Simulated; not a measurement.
This input for RaS, relaxed from a CuPt-type start to space group Fm-3m (read at 0.02 Å) was spoiled on purpose:

```yaml
crystal:
  lattice:
    - [2.341206172805, 1.351696014194, 3.830132208599]
    - [-2.341206172805, 1.351696014194, 3.830132208599]
    - [0.0, -2.703392028097, 3.830132208702]
  atoms:
    - { symbol: Ra, position: [0.5, 0.5, 0.5] }
    - { symbol: S, position: [0.0, 0.0, 0.0] }
basis:
  ecutwfc: 30
  ecutrho_ratio: 5
kpoints:
  mp_grid: { grid: [6, 6, 6] }
hamiltonian:
  xc: pbe
scf:
  occupations: { method: gaussian, width: 0.05 }
  max_iter: 100
output:
  forces: true
  stress: true
```

Launched as:
```sh
dft run input.yaml --threads 2 --pin off --max-ram 3072MiB --backend cpu --events-out ev --progress --plain --runs-dir out
```

What the program printed:

```
Warning: basis.ecutwfc = 30 eV is below the records' recommended 540 eV, and the density's cutoff is lower with it unless basis.ecutrho_ratio is high enough to keep the records' density cutoff: compare with a run at a higher cutoff
Warning: basis.ecutrho_ratio = 5 (ecutrho = 150 eV) is below the records' recommended 2700 eV
```

SCF trace (energy estimate counted from the last row):
```
iteration   ΔE (eV)  density residual (eV)
        1  -790.387                 9.45e2
        2   -62.824                 8.30e1
        3   -18.678                 2.80e1
        4     0.581                1.69e-1
        5     0.647                1.21e-2
        6     0.654                3.98e-4
        7     0.654                2.41e-5
        8     0.000                1.68e-6
        9     0.000                2.17e-7
       10     0.000                8.56e-9
```

```
SCF 1 converged in 10 iterations: F = -14681.649592 eV  dr2 = 8.56e-9
SCF converged after 10 iterations
Free energy (F): -14681.649592 eV
E sigma→0 (E₀):  -14681.648359 eV
Entropy (-TS):   -0.002467 eV (-1.233 meV/atom)
Fermi energy:    19.920903 eV
--- Forces (eV/Å), atoms counted from 1 ---
  atom   1  Ra     0.00000000     0.00000000     0.00000000
  atom   2  S      0.00000000     0.00000000     0.00000000
--- Stress (GPa, compression-positive) ---
    -1109.518417       0.000000       0.000000
        0.000000   -1109.518417       0.000000
        0.000000       0.000000   -1102.271833
  P = ⅓ Tr σ = -1107.1029 GPa (-11071.029 kbar)
```

What is wrong with it?

A cutoff far too low. Against the sound input: basis.ecutwfc: 600 → 30 (the cap on iterations is only a precaution).

The run converged all the same; its pressure of -1107 GPa shows the fault against the sound run's. Its energy lies 791265 meV/atom from the sound one. Cost: 0.63 s on 2 threads of AMD EPYC 7R43 64-Core Processor (Zen 3) (shared host), peak memory 0.29 GiB. The run before the change (PBE, 600 eV, 6×6×6 mesh) gave:

| run | P (GPa) | gap on the mesh (eV) | cell moment (μB) | largest force component (eV/Å) |
| --- | --- | --- | --- | --- |
| sound | 0.0 | 2.44 | – | 0.000 |
| spoiled | -1107.1 | metal | – | 0.000 |

This is a trial structure: the heavier alkaline earths' oxides and chalcogenides take the rock-salt structure.

Of that run: Kohn–Sham gaps of semilocal functionals lie under measured ones, often by a third or more.
